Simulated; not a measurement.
MgF$_{2}$:
```xyz
6
Lattice="4.5549 0.0000 0.0000 0.0000 4.5561 0.0000 0.0000 0.0000 3.0120" Properties=species:S:1:pos:R:3 pbc="T T T"
Mg     2.2775     2.2781     1.5060
Mg     0.0000     0.0000     0.0000
F      3.6573     0.8975     1.5060
F      0.8976     3.6586     1.5060
F      1.3799     1.3806     0.0000
F      3.1751     3.1755     0.0000
```

Relaxed with LDA.

**Question.** Give the optical modes at the zone centre with their infrared and Raman activity from DFPT, plane-wave PAW LDA.

**Answer.** Transverse frequencies, without the LO–TO term; a row sums one degenerate level.

```tsv
ω (cm⁻¹)	degeneracy	IR ((D/Å)²/amu)	Raman (Å⁴/amu)	activity
75	1	0.00	0	silent
201	1	0.00	0	silent
236	1	3.60	0	IR
236	1	3.60	0	IR
288	1	0.00	0	silent
304	1	0.00	0	silent
304	1	0.00	0	silent
423	1	13.16	0	IR
425	1	0.00	0.18	Raman
425	1	0.19	0	IR
426	1	0.19	0	IR
447	1	0.00	0	silent
479	1	8.38	0	IR
479	1	8.39	0	IR
525	1	0.00	0	silent
```

**Question.** How high does the top mode go among those that the LO–TO term moves?

**Answer.** 634 cm⁻¹ for q along x, 634 cm⁻¹ for q along y, 628 cm⁻¹ for q along z.

Space group P4_2/mnm (rutile). Symmetry was held in the LDA relaxation; phonons on a q-mesh show no instability.

Potentials: the later of the program's two PAW sets.
